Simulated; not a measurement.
With plane-wave PAW PBE+D3(BJ), TaS2 in the CdI2 type structure (P-3m1) relaxes to a = 3.327 Å, c = 5.784 Å. Ta has 6 nearest neighbours from 2.47 Å (octahedral); S has 3 nearest neighbours from 2.47 Å (trigonal pyramidal). Its formation energy from the elements is -1.09 eV/atom, with no fitted shifts.

Electronic character: metallic (no gap). Gap from PBE+D3(BJ) with spin–orbit coupling: none (metallic).

The bulk modulus is 44.0 GPa.

This is a known high-temperature phase of the composition, computed here at zero pressure and temperature. The PBE+D3(BJ) relaxation kept the symmetry of its start; its stability against distortions is not shown here. No spin polarisation was allowed. With an odd number of electrons in the cell and no spin polarisation, the count alone makes it a metal. The references are the lowest solids computed at this level, not always the standard phases. Spin–orbit coupling is left out wherever it is not named.

Potentials: the earlier of the program's two PAW sets.
